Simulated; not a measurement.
Mg₂TeS:
Space group R3m, hexagonal axes (No. 160); a = b = 4.212 Å, c = 20.840 Å, α = β = 90.00°, γ = 120.00°

```csv
atom,site,symmetry,x,y,z
Mg,3a,3m,0.0000,0.0000,0.9906
Mg,3a,3m,0.0000,0.0000,0.5104
Te,3a,3m,0.0000,0.0000,0.1224
S,3a,3m,0.0000,0.0000,0.6266
```
(The calculation used a cell of 4 atoms; values per cell refer to that cell.)

Relaxed at zero pressure with plane-wave PAW LDA.

**Question.** The volume is raised by 9 % and shape and atoms relax at that volume. What pressure results, and how do the axes share the change?

**Answer.** -3.4 GPa; a 3.0 %, b 3.0 %, c 2.7 %; the energy rises by 27 meV/atom.

**Question.** The gap sampled on the k-mesh is 1.38 eV before. And after?

**Answer.** 1.25 eV.

**Question.** Give the new structure.

**Answer.** 
Space group R3m, hexagonal axes (No. 160); a = 4.3391 Å, b = 4.3391 Å, c = 21.4038 Å, α = 90.00°, β = 90.00°, γ = 120.00°

```
atom  site  symmetry       x       y       z
----  ----  --------  ------  ------  ------
Mg      3a        3m  0.0000  0.0000  0.9912
Mg      3a        3m  0.0000  0.0000  0.5099
Te      3a        3m  0.0000  0.0000  0.1234
S       3a        3m  0.0000  0.0000  0.6256
```

The phase is kept; no other phase was compared at this pressure.

The workflow started from a Materials Project entry (that database holds measured and hypothetical structures alike); the Crystallography Open Database copy checked does not list it. Whether it is the stable phase at ambient conditions was not checked. The cell was relaxed with LDA under the symmetry of its start; of distortions, only those at the zone centre were tested. Scalar-relativistic: spin–orbit coupling is off unless named, which matters more the heavier the elements.

Potentials: the later of the program's two PAW sets.
